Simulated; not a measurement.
**CmPd2 in the AlB2-type structure**

The computed numbers are results of PBEsol, scalar-relativistic (collinear spin) in a plane-wave PAW code at 420 eV, Γ-centred 8×8×10 mesh, 0.05 eV Gaussian smearing. The datasets are the program's generated set soft_2.

```xyz
3
Lattice="4.4617 0.0000 0.0000 -2.2308 3.8639 0.0000 0.0000 0.0000 3.4557" Properties=species:S:1:pos:R:3 pbc="T T T"
Cm    0.0000    0.0000    0.0000
Pd    0.0000    2.5760    1.7279
Pd    2.2308    1.2880    1.7279
```

The structure was built from a prototype; whether the compound forms in it isn't claimed.

Magnetic state: ferromagnetic, site spin moments Cm 6.71 μB.

Path: Γ–M–K–Γ–A–L–H–A | L–M | H–K, with Γ = (0.000, 0.000, 0.000), M = (0.500, 0.000, 0.000), K = (0.333, 0.333, 0.000), A = (0.000, 0.000, 0.500), L = (0.500, 0.000, 0.500), H = (0.333, 0.333, 0.500) in reciprocal vectors of the calculation's cell.

Bands as a text map, energy in eV from the Fermi level (dashes), each leg drawn with the same width, + spin up, o spin down, # both:
```
  3.71 |    +++#++                 ++ #o               o +    o +##   +o   
  3.43 |      o oo               o+  +                o#+    o +        #  
  3.14 |          o                   +oo        ooo  o     oo#oo  o  o+ o 
  2.86 |     o ++  ooooooo      o     ++ooooo  oo   oo +  ooo+   ++ o  +  o
  2.57 |      +  +              o+     + o   oo ++++  #+    +  oo  + o     
  2.29 |    ooooo +       o    o o     +# o#o  #    #+    ## ++ +oo + + +  
  2.00 |  oo +   o +    +  oo o +       +++ +++ o    #      + o+    oo   + 
  1.71 |ooo       oo++++ #oo oo ++o      #   ++ ooooo +      o ++  o +    +
  1.43 |oooo#####ooooooooo#ooo +   ooooo#o###oo#oooo#ooooo##ooooo##oo#ooooo
  1.14 |oo##ooooo#ooooooooo#oo##oo#ooooooooooooo#ooooooooooooo#ooooo#oooooo
  0.86 |++#ooo    +       ##+++oooooooooo#oooooo####o#ooooooooo    #oooo   
  0.57 |+++#o ooooo+     ##+++   o     ooo###+++    + oo  #oo#ooooo        
  0.29 |    +#     o+   ##        o+     +#o        +#    o#          +    
  0.00 |------#+++++o--+o---------------#--+oo------o-----+++---+++--------
 -0.29 |       ooooo#++o           o++++    ++# #o #  #+++  # ##ooo   +#+++
 -0.57 |             ##+            ooo####o#######  ##oooo###     ###o#o##
 -0.86 |            #o o+           oo     +ooo####### ooo+++#     #o   #o 
 -1.14 |     ++++++######         +#++######+++  ++   ##++## ++++++++#+#+##
 -1.43 |   ++oooo#oo    o#++     +o  o     oo +++  ++   # oo#oooooo  ##oo# 
 -1.71 |###o###++    ## + #o##################oo#oo#o############++oo+    #
 -2.00 |++++oo###+++#  # oo++++ o       ##++  +#o##oo     +++#o######o+    
 -2.29 |+++#+++ +###++++#++#+++#+      ##++ +++ ++ ++##      +#+      o++++
 -2.57 |######++++#############+++++####++#######++++++##########++++++####
 -2.86 |oo+###########+####+oo  +++#+#####+++++++########++++++########++++
 -3.14 |#####+####+##oo##############+++++++++ o#+ #o+++ #++   +### +++oooo
 -3.43 |+o+################+o+#ooo+   oo     o#+    +o o     o#####    ++##
 -3.71 |++## oooo####+ +#o+#++++##ooo#++#ooo#+ ooo oo##+#oo##+ oooo     o+ 
 -4.00 |  +######+++####o##+    ####+#######o############+#oooo############
        Γ      M      K      Γ      A      L      H      AL       MH      K
```

**Question.** By these bands, is it a metal or an insulator, and if it has a gap, where are the band edges on this path?

**Answer.** A metal: bands cross the Fermi level.

Without a U the 5f levels of Cm lie too near the Fermi level, so their share of the states there, and what hangs on it, is overstated. For elements this heavy, spin–orbit coupling would shift levels and gaps; it isn't included here. The run wasn't fully tested for a lower electronic state. Site moments are of spin, integrated over atomic spheres. No antiparallel order was tried.

Cost: the run behind this (3 atoms in its input, 2 SCF iterations) needed 15 s (wall time) on 4 threads (processor not recorded). The program was a development build.
